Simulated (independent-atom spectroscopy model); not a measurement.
## X-ray reflectivity of Al / WO₃ / ZrO₂ / GaAs

Model calculation of the specular X-ray reflectivity by Parratt recursion with Névot-Croce roughness and Henke factors; no beam divergence or background; θ is the grazing angle of incidence, not 2θ. Photon energy 10000 eV; layers from the top.

| layer | density (g/cm³) | thickness (nm) | roughness of its top (nm) |
| --- | --- | --- | --- |
| Al | 2.49 | 18.1 | 0.53 |
| WO₃ | 6.3 | 3.66 | 0.95 |
| ZrO₂ | 5.06 | 23.2 | 0.71 |
| GaAs | 5.32 | substrate | 0.42 |

| θ (°) | log₁₀ R |
| --- | --- |
| 0.07 | 0.00 |
| 0.09 | -0.01 |
| 0.11 | -0.01 |
| 0.13 | -0.01 |
| 0.15 | -0.01 |
| 0.17 | -0.02 |
| 0.19 | -0.04 |
| 0.21 | -0.10 |
| 0.23 | -0.24 |
| 0.25 | -0.34 |
| 0.27 | -0.74 |
| 0.29 | -1.09 |
| 0.31 | -1.41 |
| 0.33 | -2.11 |
| 0.35 | -3.62 |
| 0.37 | -2.71 |
| 0.39 | -2.22 |
| 0.41 | -2.00 |
| 0.43 | -2.01 |
| 0.45 | -2.18 |
| 0.47 | -2.42 |
| 0.49 | -2.73 |
| 0.51 | -3.36 |
| 0.53 | -4.78 |
| 0.55 | -3.32 |
| 0.57 | -3.00 |
| 0.59 | -2.91 |
| 0.61 | -2.88 |
| 0.63 | -2.92 |
| 0.65 | -3.11 |
| 0.67 | -3.52 |
| 0.69 | -4.18 |
| 0.71 | -4.65 |
| 0.73 | -4.28 |
| 0.75 | -3.83 |
| 0.77 | -3.57 |
| 0.79 | -3.52 |
| 0.81 | -3.64 |
| 0.83 | -3.83 |
| 0.85 | -4.00 |
| 0.87 | -4.27 |
| 0.89 | -4.78 |
| 0.91 | -4.78 |
| 0.93 | -4.40 |
| 0.95 | -4.30 |
| 0.97 | -4.31 |
| 0.99 | -4.27 |
| 1.01 | -4.27 |
| 1.03 | -4.41 |
| 1.05 | -4.69 |
| 1.07 | -4.88 |
| 1.09 | -4.90 |
| 1.11 | -5.02 |
| 1.13 | -5.07 |
| 1.15 | -4.85 |
| 1.17 | -4.75 |
| 1.19 | -4.82 |
| 1.21 | -4.94 |
| 1.23 | -4.96 |
| 1.25 | -5.02 |

The reflectivity stays below one half from 0.25° on. Away from its ends the grid shows 5 minima deeper than 0.02 in log₁₀ R, and log₁₀ R is -5.0 at 1.25°. Above the critical angle this step would barely resolve the fastest fringes.
